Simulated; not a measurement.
## B$_{2}$CO, first-principles data

B₂CO:
```xyz
8
Lattice="-1.8623 1.8623 3.7509 1.8623 -1.8623 3.7509 1.8623 1.8623 -3.7509" Properties=species:S:1:pos:R:3 pbc="T T T"
C      0.0000     0.0000     0.0000
C      0.0000     1.8623     1.8754
O      0.0000     0.0000     3.7509
O      1.8623     0.0000     1.8754
B      0.8519     0.9311     0.9377
B      1.0104     0.9311     4.6886
B     -0.9311     1.0104     2.8132
B      2.7934     0.8519    -0.9377
```

Space group I-42d (No. 122), chalcopyrite; conventional cell a = 3.7245 Å, b = 3.7245 Å, c = 7.5018 Å, α = 90.00°, β = 90.00°, γ = 90.00°.

Method: DFT-PBE with PAW potentials. Structure relaxed to zero pressure with the same functional. Other levels are named where they apply.

Cell and energy:

Volume per atom: 6.50 Å³
Density: 3.17 g/cm³
Formation energy from the elements (no fitted shifts): -0.84 eV/atom

Electronic structure:

Band gap: 2.94 eV (indirect)
Valence-band maximum: on the Γ–X line, 27 % of the way from Γ
Conduction-band minimum: on the Γ–M line, 85 % of the way from Γ (2 equivalent valleys)
Smallest direct gap on the standard path: 3.63 eV
Electron effective mass: 0.45 mₑ (isotropic)
Hole effective mass: 0.32, 0.79, 16 mₑ (principal values)

Mechanics:

- Bulk modulus (Birch–Murnaghan fit) = 279 GPa
- Pressure derivative B′ = 3.8

The start of the workflow was typed in or built on a structure type; neither database checked (COD, Materials Project) lists it. Its standing as an ambient phase is unchecked. The cell was relaxed with PBE under the symmetry of its start; whether a distortion lowers the energy is not shown. The references are the lowest solids computed at this level, not always the standard phases (solids in place of the gases).

Potentials: the earlier of the program's two PAW sets.
